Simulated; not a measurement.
Crystals of one structure type (wurtzite) and one family of elements, relaxed and computed with an electronic-structure code at the r²SCAN level (PAW).

| crystal | V (Å³/atom) | B₀ by P(V) fit (GPa) |
|---|---|---|
| ZnO | 11.81 | 150 |
| ZnS | 19.59 | ? |
| CdS | 25.40 | 60.3 |
| CdSe | 28.87 | 51.4 |

Question: Fit a straight line to ln B₀ against ln V and predict the withheld value.

Answer: Least squares on the 3 shown rows: ln B₀ = -1.20 × ln V + (7.976), with a scatter below 1 %, which says little, as two parameters are fitted to three points. For ZnS this gives 81.9. The run itself gave 78.2, somewhat below the line. Three points are too few to tell whether ZnS is an exception or the trend is just this rough.

All cells were relaxed under the symmetry of their starts (and spin orders); stability against distortions was not tested throughout. Spin–orbit coupling is left out wherever it is not named.

Potentials: the later of the program's two PAW sets.
